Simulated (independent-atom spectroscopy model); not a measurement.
Ba₂Y₂Zn₈O₁₃: ion backscattering

Material: Ba₂Y₂Zn₈O₁₃, density 5.232 g/cm³ (from a DFT-relaxed cell). Simulated ion backscattering from a thin film (Rutherford cross sections with L'Ecuyer screening, mean atomic weights, no energy loss or resonances); ideal resolution, and atoms about as light as the ion give no peak.

Conditions: 3 MeV ⁷Li ions, scattering angle 160°.

| energy (keV) | assignment | relative intensity | kinematic factor | cross section (b/sr) |
| --- | --- | --- | --- | --- |
| 482 | O | 7.9 | 0.1607 | 0.0588 |
| 1975 | Zn | 100.0 | 0.6584 | 1.21 |
| 2207 | Y | 42.6 | 0.7358 | 2.06 |
| 2460 | Ba | 88.1 | 0.8201 | 4.25 |

**Question.** How do the shares of the listed intensity compare with the atomic fractions?

**Answer.** Zn: 41.9 % of the intensity, 32.0 % of the atoms; Ba: 36.9 % of the intensity, 8.0 % of the atoms; Y: 17.9 % of the intensity, 8.0 % of the atoms; O: 3.3 % of the intensity, 52.0 % of the atoms. The Rutherford cross section grows roughly as Z².
